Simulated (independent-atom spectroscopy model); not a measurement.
**X-ray reflectivity of Rh / SiO₂**

Simulated: specular X-ray reflectivity by Parratt recursion with Névot-Croce roughness and Henke factors; no beam divergence or background; θ is the grazing angle of incidence, not 2θ. Photon energy 6930.3 eV; layers from the top.

```
layer  density (g/cm³)  thickness (nm)  roughness of its top (nm)
   Rh            11.49            42.1                        0.1
 SiO₂              2.2       substrate                       0.49
```

```
θ (°)  log₁₀ R
 0.08    -0.01
 0.11    -0.02
 0.14    -0.02
 0.17    -0.03
  0.2    -0.04
 0.23    -0.04
 0.26    -0.05
 0.29    -0.06
 0.32    -0.07
 0.35    -0.08
 0.38    -0.09
 0.41    -0.11
 0.44    -0.13
 0.47    -0.16
  0.5    -0.22
 0.53    -0.35
 0.56    -0.57
 0.59    -0.82
 0.62    -0.93
 0.65    -1.21
 0.68    -1.15
 0.71    -1.43
 0.74    -1.51
 0.77    -1.43
  0.8    -1.80
 0.83    -1.77
 0.86    -1.65
 0.89    -2.00
 0.92    -2.10
 0.95    -1.85
 0.98    -2.07
 1.01    -2.45
 1.04    -2.10
 1.07    -2.10
  1.1    -2.55
 1.13    -2.49
 1.16    -2.22
 1.19    -2.43
 1.22    -2.88
 1.25    -2.52
 1.28    -2.41
 1.31    -2.76
 1.34    -2.99
 1.37    -2.60
  1.4    -2.62
 1.43    -3.07
 1.46    -3.03
 1.49    -2.71
 1.52    -2.83
 1.55    -3.31
 1.58    -3.08
 1.61    -2.85
 1.64    -3.04
 1.67    -3.47
  1.7    -3.14
 1.73    -2.98
 1.76    -3.23
 1.79    -3.58
 1.82    -3.23
 1.85    -3.12
```

The reflectivity stays below one half from 0.53° on. Away from its ends the grid shows 12 minima deeper than 0.02 in log₁₀ R, and log₁₀ R is -3.1 at 1.85°.
